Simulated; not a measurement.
Input:

Input:
```yaml
crystal:
  lattice:
    - [1.5863, -6.9125, 0.0]
    - [1.5863, 6.9125, 0.0]
    - [0.0, 0.0, 3.0645]
  atoms:
    - { symbol: Al, position: [0.69871, 0.30129, 0.25], spin: 0.0 }
    - { symbol: Al, position: [0.30129, 0.69871, 0.75], spin: 0.0 }
    - { symbol: B, position: [0.46636, 0.53364, 0.75], spin: 0.0 }
    - { symbol: B, position: [0.53364, 0.46636, 0.25], spin: 0.0 }
    - { symbol: Cr, position: [0.08953, 0.91047, 0.75], spin: 4.0 }
    - { symbol: Cr, position: [0.91047, 0.08953, 0.25], spin: 4.0 }
kpoints:
  mp_grid: { grid: [8, 8, 8] }
basis: { xc_grid: 2 }
hamiltonian:
  xc: pbesol
  pseudopotentials: { paw: { folder: ./paw }, kind: paw }
magnetization: { spin_polarized: true }
scf:
  occupations: { method: gaussian, width: 0.05 }
relax:
  f_tol: 0.02
  max_steps: 150
  cell: {}
output: { eigenvalues: true, populations: true }
```

Output (shortened):

```
basis.fft_grid_basis auto: the FFT boxes are laid along the combinations [[1, 1, 0], [0, 1, 0], [0, 0, 1]] of the cell's own vectors, 3.173, 7.092 and 3.064 Å …
Pseudopotential: Al, paw, valence charge 3
Pseudopotential: B, paw, valence charge 3
Pseudopotential: Cr, paw, valence charge 14
Functional definition: PBEsol
Crystal: 6 atoms, lattice volume = 67.206 Å³
Basis set: ecut = 420 eV, 1317 PW (Γ), FFT grids on a1+a2, a2, a3, exchange–correlation on 48×96×48 points (8 copies of the dense FFT grid, shifted against one another)
Bands: 30, of which v1, the nominal top of the filled ones, is band 20 counted from 1 (19 counted from 0)
Symmetry: 8 space group operations
Space group: Cmcm (ITA 63), of the structure as read, at distance tolerance 4.1e-5 Å
k-points: 105 of 512
Starting moments: Σ|m| = 8 μB on 2 of 6 sites
Mixer restart at iter 1: flushing history
spin=Collinear: Kerker preconditioning applied to the charge; magnetization (m = ρ↑ − ρ↓) channel mixes plain (no charge-response kernel on spin).
Mixer restart at iter 5: flushing history
WARN: the starting moments were not kept: the SCF closed with an absolute magnetisation of 1.1e-1 μB, where they sum to 8 μB in size (2 sites) …
SCF 1 converged in 16 iterations: F = -8054.557750 eV  dr2 = 1.18e-11
relax step   1: F+E_penalty+E_count = -8054.55774978 eV  Δ(F+E_penalty+E_count) = +0.000e0 eV  max|allowed force component| = 1.218e0 eV/Å  Δτ_max = 0.0000 Å  P = -20.742 GPa  Ω = 67.206 Å³  (16 SCF iters, dr2 threshold 1.00e-7 eV, accepted)
Crystal: 6 atoms, lattice volume = 61.419 Å³
Basis set: ecut = 420 eV, 1183 PW (Γ), FFT grids on a1+a2, a2, a3, exchange–correlation on 48×96×48 points (8 copies of the dense FFT grid, shifted against one another)
Starting moments: Σ|m| = 8 μB on 2 of 6 sites; this step starts from the density that it was given
spin=Collinear: Kerker preconditioning applied to the charge; magnetization (m = ρ↑ − ρ↓) channel mixes plain (no charge-response kernel on spin).
the starting moments were not kept: the SCF closed with an absolute magnetisation of 1.8e-5 μB, where they sum to 8 μB in size (2 sites) …
SCF 2 converged in 12 iterations: F = -8055.225265 eV  dr2 = 2.44e-9
relax step   2: F+E_penalty+E_count = -8055.22526452 eV  Δ(F+E_penalty+E_count) = -6.675e-1 eV  max|allowed force component| = 4.678e-1 eV/Å  Δτ_max = 0.0511 Å  P = -5.018 GPa  Ω = 61.419 Å³  energy of the carried Pulay correction = +2.622e-3 eV  (12 SCF …
Crystal: 6 atoms, lattice volume = 59.714 Å³
Basis set: ecut = 420 eV, 1139 PW (Γ), FFT grids on a1+a2, a2, a3, exchange–correlation on 48×96×48 points (8 copies of the dense FFT grid, shifted against one another)
spin=Collinear: Kerker preconditioning applied to the charge; magnetization (m = ρ↑ − ρ↓) channel mixes plain (no charge-response kernel on spin).
the starting moments were not kept: the SCF closed with an absolute magnetisation of 1.4e-5 μB, where they sum to 8 μB in size (2 sites) …
SCF 3 converged in 9 iterations: F = -8055.281539 eV  dr2 = 6.75e-10
relax step   3: F+E_penalty+E_count = -8055.28153891 eV  Δ(F+E_penalty+E_count) = -5.627e-2 eV  max|allowed force component| = 1.875e-1 eV/Å  Δτ_max = 0.0460 Å  P = +2.521 GPa  Ω = 59.714 Å³  energy of the carried Pulay correction = +3.440e-3 eV  (9 SCF …
Crystal: 6 atoms, lattice volume = 60.239 Å³
Mixer restart at iter 5: flushing history
the starting moments were not kept: the SCF closed with an absolute magnetisation of 6.9e-6 μB, where they sum to 8 μB in size (2 sites) …
SCF 4 converged in 12 iterations: F = -8055.285770 eV  dr2 = 5.25e-8
relax step   4: F+E_penalty+E_count = -8055.28577002 eV  Δ(F+E_penalty+E_count) = -4.231e-3 eV  max|allowed force component| = 8.907e-2 eV/Å  Δτ_max = 0.0111 Å  P = +1.056 GPa  Ω = 60.239 Å³  energy of the carried Pulay correction = +3.186e-3 eV  (12 SCF …
Crystal: 6 atoms, lattice volume = 60.470 Å³
the starting moments were not kept: the SCF closed with an absolute magnetisation of 1.6e-5 μB, where they sum to 8 μB in size (2 sites) …
SCF 5 converged in 9 iterations: F = -8055.289160 eV  dr2 = 3.74e-7
relax step   5: F+E_penalty+E_count = -8055.28915987 eV  Δ(F+E_penalty+E_count) = -3.390e-3 eV  max|allowed force component| = 5.904e-3 eV/Å  Δτ_max = 0.0049 Å  P = -0.115 GPa  Ω = 60.470 Å³  energy of the carried Pulay correction = +3.075e-3 eV  (9 SCF …
Crystal: 6 atoms, lattice volume = 60.435 Å³
the starting moments were not kept: the SCF closed with an absolute magnetisation of 1.9e-6 μB, where they sum to 8 μB in size (2 sites) …
SCF 6 converged in 9 iterations: F = -8055.289239 eV  dr2 = 3.00e-9
relax step   6: F+E_penalty+E_count = -8055.28923905 eV  Δ(F+E_penalty+E_count) = -7.918e-5 eV  max|allowed force component| = 4.097e-3 eV/Å  Δτ_max = 0.0003 Å  P = +0.012 GPa  Ω = 60.435 Å³  energy of the carried Pulay correction = +3.092e-3 eV  (9 SCF …
Crystal: 6 atoms, lattice volume = 60.435 Å³
Basis set: ecut = 420 eV, 1139 PW (Γ), FFT grids on a1+a2, a2, a3, exchange–correlation on 40×96×40 points (8 copies of the dense FFT grid, shifted against one another)
the starting moments were not kept: the SCF closed with an absolute magnetisation of 5.7e-10 μB, where they sum to 8 μB in size (2 sites) …
SCF 7 converged in 11 iterations: F = -8055.286607 eV  dr2 = 1.40e-12
relax step   7: F+E_penalty+E_count = -8055.28660739 eV  Δ(F+E_penalty+E_count) = +2.632e-3 eV  max|allowed force component| = 4.397e-3 eV/Å  Δτ_max = 0.0000 Å  P = +0.003 GPa  Ω = 60.435 Å³  stress off target by 1.14e-2 GPa  SCF on the basis re-selected at …
the relaxation's final electronic state is not compared with the one that a single-point calculation of its input finds at the relaxed geometry …
SCF converged after 11 iterations
Magnetization: 0.0000 μB (20.0000 up, 20.0000 down)
Absolute magnetization: 0.0000 μB (∫|ρ↑−ρ↓|, with the PAW one-centre terms)
Spin contamination: 0.0000 ħ² per cell (⟨S²⟩ above its minimum at these occupations)
Per-site moments (μB) at R_I (Å): [(-6.691678845201292e-12, 0.9034204067455354), (-6.6916226980901705e-12, 0.9034204067455354), (-4.0697328989367706e-11, 0.7126456006873456), (-4.0697340229596634e-11, 0.7126456006873456), (1.5238672425717195e-10, …
Free energy (F): -8055.286607 eV
Harris-Foulkes:  -8055.286607 eV  (|F-HF|=0.00e0)
Internal energy: -8055.284416 eV  (E = F + TS)
E sigma→0 (E₀):  -8055.285512 eV
Entropy (-TS):   -0.002192 eV (-0.365 meV/atom)
Fermi energy:    14.561885 eV
--- Per-component energies (eV) ---
  E_band       = -330.328489
  E_kinetic    = 765.002743
  E_local      = -4290.249629  (includes V_loc(G=0)·N_el)
  E_nonlocal   = 122.971835
  E_hartree    = 2031.785498
  E_xc         = -377.164391
  E_vxc        = -438.929222  (∫ρ·V_xc dr)
  E_paw        = -3446.425686  (= ΣΔE_a)
  E_vpaw       = -552.696834  (= ΣTr[D̂ρ^β])
  E_aug_tail   = 0.001725  (compensation charges beyond the density's cutoff)
  E_ewald      = -2861.594210
  E_core_change = 0.387699  (= ΣΔE_core)
  E_smearing   = -0.002192  (= −TS)
  E_closure    =  0.000000  (closes the sum)
  Σ components = -8055.286607   (vs F -8055.286607, Δ=0.00e0)
--- Forces (eV/Å), atoms counted from 1 ---
  atom   1  Al     0.00000000     0.00333870     0.00000000
  atom   2  Al     0.00000000    -0.00333870     0.00000000
  atom   3  B      0.00000000     0.00439676     0.00000000
  atom   4  B      0.00000000    -0.00439676     0.00000000
  atom   5  Cr     0.00000000     0.00016538     0.00000000
  atom   6  Cr     0.00000000    -0.00016538     0.00000000
  max |Σ_I F_I| component: 0.00e0 eV/Å
--- Stress (GPa, compression-positive) ---
        0.002846       0.000000       0.000000
        0.000000       0.011367       0.000000
        0.000000       0.000000      -0.005000
  P = ⅓ Tr σ = 0.0031 GPa (0.031 kbar)
--- Band table (eV; the first three rows and the last of 210) ---
  k-point 0 ↑: bands = ["-56.9384", "-56.9099", "-28.5069", "-28.4269", "-28.3999", "-28.3699", "-28.3679", "-28.3210", "1.1916", "4.4019", "5.0780", "10.6149", "10.7597", "11.1813", "11.1817", "11.6806", "11.7946", "14.3494", "14.4870", "14.8345", "14.9198", …
  k-point 1 ↑: bands = ["-56.9356", "-56.9093", "-28.5041", "-28.4497", "-28.3966", "-28.3855", "-28.3670", "-28.3207", "1.4220", "4.6232", "5.3385", "9.5269", "10.6898", "11.2121", "11.5314", "11.8342", "12.1191", "13.8190", "14.5175", "14.6051", "14.6676", …
  k-point 2 ↑: bands = ["-56.9285", "-56.9083", "-28.5097", "-28.4996", "-28.4083", "-28.3882", "-28.3655", "-28.3269", "2.0921", "5.2837", "6.0854", "7.8263", "10.7413", "11.2811", "11.5262", "11.8407", "11.9289", "12.9449", "14.1852", "14.4207", "14.6402", …
  k-point 104 ↓: bands = ["-56.9127", "-56.9127", "-28.5604", "-28.5604", "-28.3712", "-28.3712", "-28.3699", "-28.3699", "4.5656", "4.5656", "7.1554", "7.1554", "10.2493", "10.2493", "11.1861", "11.1861", "11.6587", "11.6587", "14.3555", "14.3555", …
--- Relaxed structure (6 steps of the walk, 6 accepted, 1 SCFs on fresh bases) ---
  F+E_penalty+E_count = -8055.28660739 eV   max|allowed force component| = 4.397e-3 eV/Å   (the final SCF, on the basis selected at the relaxed cell)
  cell:  # Å, volume = 60.4346 Å³
    - [1.4833983995550342, -6.910288551304103, 0.0]
    - [1.4833983995550342, 6.910288551304103, 0.0]
    - [0.0, 0.0, 2.9478253077120287]
  atoms:
    - { symbol: Al, position: [0.6910731178997125, 0.30892688210028774, 0.25] }
    - { symbol: Al, position: [0.30892688210028774, 0.6910731178997125, 0.75] }
    - { symbol: B, position: [0.4673942211049345, 0.5326057788950657, 0.75] }
    - { symbol: B, position: [0.5326057788950657, 0.4673942211049345, 0.25] }
    - { symbol: Cr, position: [0.0837020319063333, 0.9162979680936669, 0.75] }
    - { symbol: Cr, position: [0.9162979680936669, 0.0837020319063333, 0.25] }
--- Löwdin populations: 6 sites ---
  site symbol       q [e]    m [muB]
     0     Al      2.8420     0.0000
     1     Al      2.8420     0.0000
     2      B      3.3867     0.0000
     3      B      3.3867     0.0000
     4     Cr     13.6775     0.0000
     5     Cr     13.6775     0.0000
  spilling = 0.004693 (of n_electrons = 40.000000)
```

Cost: roughly 8 core-minutes on shared cores.

The start of the workflow was typed in or built on a structure type; neither database checked (COD, Materials Project) lists it. Its standing as an ambient phase is unchecked. Symmetry was held in the PBEsol relaxation; whether a distortion lowers the energy is not shown. The workflow began spin-polarised and lost its moments.

Potentials: the earlier of the program's two PAW sets. The files were generated under PBE; for other functionals the program regenerates the frozen cores, and for LDA and PBEsol the local potential too.

The program is a plane-wave DFT code.
